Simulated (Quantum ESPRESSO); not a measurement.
```
CELL_PARAMETERS angstrom
      3.89340     0.00000     0.00000
      0.00000     3.89340     0.00000
      0.00000     0.00000     7.49319
ATOMIC_POSITIONS crystal
  Bi 0.00000 0.50000 0.83764
  Bi 0.50000 0.00000 0.16236
  Cl 0.50000 0.00000 0.65358
  Cl 0.00000 0.50000 0.34642
  O  0.00000 0.00000 0.00000
  O  0.50000 0.50000 0.00000
```
The cell was made here from a computed Materials Project entry: Bi1 and its equivalents moved by 0.04 Å along (0.00, 0.00, 1.00), space group kept. The parent is BiClO in P4/nmm; whether this form has been observed was not checked. Stability against distortions was not tested.

A lattice sum over point charges, one formal value an element (Bi +3, Cl -1, O -2), with no Sternheimer factor, costs far less than a self-consistent run. Taken along the main axis of each site's self-consistent tensor, it gives:

| site | V along that axis, point charges (a.u.) |
|---|---|
| Bi (atoms 1, 2) | 0.010 |
| Cl (atoms 3, 4) | -0.018 |
| O (atoms 5, 6) | 0.015 |

Question: How do the values of a PBE PAW density (pw.x of a modified build of Quantum ESPRESSO, JTH datasets) with the all-electron reconstruction of Petrilli and co-workers compare?

Answer: 
```json
[
 {"site": "Bi", "Vzz, PAW (a.u.)": "-1.014", "PAW over point charges": "-100"},
 {"site": "Cl", "Vzz, PAW (a.u.)": "-0.308", "PAW over point charges": "17"},
 {"site": "O", "Vzz, PAW (a.u.)": "-0.113", "PAW over point charges": "-7.7"}
]
```
Along that axis the sign differs on Bi, O.  Cores are frozen. Against all-electron runs on small test molecules, this scheme's |Vzz| missed by −3 to −9 % on Cl, −2 to +6 % on O. Bi had no test against all-electron runs. Spin–orbit coupling is left out, a limit on Bi.
